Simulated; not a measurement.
TaP:
```xyz
4
Lattice="-1.6616 1.6616 5.6976 1.6616 -1.6616 5.6976 1.6616 1.6616 -5.6976" Properties=species:S:1:pos:R:3 pbc="T T T"
Ta     0.0000     1.6616     5.6932
Ta     0.0000     0.0000     2.8444
P      1.6616     0.0000     4.7448
P      0.0000     0.0000     7.5936
```

Relaxed with r²SCAN. Special points in fractions of this cell's reciprocal vectors: Γ (0.000, 0.000, 0.000); X (0.000, 0.000, 0.500); P (0.250, 0.250, 0.250); N (0.000, 0.500, 0.000); M (0.500, 0.500, -0.500); S (0.271, 0.729, -0.271); S0 (-0.271, 0.271, 0.271); R (-0.043, 0.043, 0.500); G (0.500, 0.500, -0.043).

### Question
List the band energies nearest the Fermi level at these points for the unnamed program at the r²SCAN level (PAW).

### Answer
In eV from the Fermi level; about four levels below and three above (degenerate sets whole), none deeper than 8.9 eV; points with the same levels are listed once.

```
k                    below                above
-  -----------------------  -------------------
Γ  -2.61 -2.07 -1.78 -1.78       1.11 2.10 2.76
X  -3.52 -3.52 -1.13 -1.13  3.65 3.65 3.85 3.85
P  -3.55 -3.55 -1.13 -1.13  3.66 3.66 3.86 3.86
N  -2.73 -2.59 -1.83 -0.33       0.15 1.60 2.73
M  -3.15 -3.15 -1.06 -1.06  1.56 1.56 2.94 2.94
S  -2.74 -2.70 -1.98 -0.12       0.03 2.05 2.67
R  -3.50 -3.50 -1.16 -1.16  3.40 3.40 3.77 3.77
```

Space group I4_1md. The first step of the workflow began from a Materials Project structure, measured or hypothetical; the Crystallography Open Database copy checked does not list it. COD files the formula under space group No. 141, so this cell is another polymorph or a model. Its standing as an ambient phase is unchecked. The cell was relaxed with r²SCAN under the symmetry of its start; whether a distortion lowers the energy is not shown. The run is not spin-polarised. A small band overlap can be real or an error of a semilocal functional. The Fermi level of a semimetal is unsure by some 0.05 eV on such meshes. Scalar-relativistic: spin–orbit coupling is off unless named, which matters more the heavier the elements.

Potentials: the later of the program's two PAW sets.
